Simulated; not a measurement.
Here is the system:

BaTiO$_{3}$:
```cif
data_Ba2O6Ti2
_chemical_formula_sum 'Ba2 Ti2 O6'
_space_group_name_H-M_alt 'Amm2'
_space_group_IT_number 38
_space_group_name_Hall 'A 2 -2'
_cell_length_a 3.97187
_cell_length_b 5.78170
_cell_length_c 5.83241
_cell_angle_alpha 90.000
_cell_angle_beta 90.000
_cell_angle_gamma 90.000
loop_
_atom_site_label
_atom_site_type_symbol
_atom_site_symmetry_multiplicity
_atom_site_Wyckoff_symbol
_atom_site_fract_x
_atom_site_fract_y
_atom_site_fract_z
_atom_site_occupancy
Ba1 Ba 2 a 0.00000 0.00000 0.98709 1
Ti1 Ti 2 b 0.50000 0.50000 0.97086 1
O1 O 2 a 0.00000 0.00000 0.51143 1
O2 O 4 e 0.50000 0.24156 0.26387 1
```
(The calculation used a cell of 5 atoms; values per cell refer to that cell.)

This is the PBE-relaxed structure.

Question: All from DFT-PBE with PAW potentials, unless another level is named. Predict the electron effective mass.

Answer: 0.57, 0.97, 1.5 mₑ (principal values).

Question: Next, the formation energy from the elements (no fitted shifts)?

Answer: -3.09 eV/atom.

Question: Give the conduction-band minimum.

Answer: at Γ.

This is a known low-temperature phase of the composition, computed here at zero pressure and temperature. The PBE relaxation kept the symmetry of its start; whether a distortion lowers the energy is not shown. The run is not spin-polarised. The references are the lowest solids computed at this level, not always the standard phases (solids in place of the gases). Spin–orbit coupling is left out wherever it is not named.

Potentials: the later of the program's two PAW sets.

Edges and masses are those of Kohn–Sham bands, whose gap is no quasiparticle gap.
